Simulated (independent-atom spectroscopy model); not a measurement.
Model calculation of the refractive index n = 1 − δ + i β from Henke atomic scattering factors, independent atoms; the tables cover 30 eV to 30 keV.

The intended calculation: Cs₂AsH₃SeO₈, density 3.393 g/cm³, photon energy 6403.8 eV.

**Question.** This was typed. What does the program do?

```yaml
formula: Cs2AsH3SeO8
density: 3.393   # g/cm3
photon_energy: 6.4038   # eV
```

**Answer.** It refuses the input: photon energy outside the tables. The energy was typed in keV where eV is read. The sound input gives δ = 1.477e-05 and β = 1.704e-06.
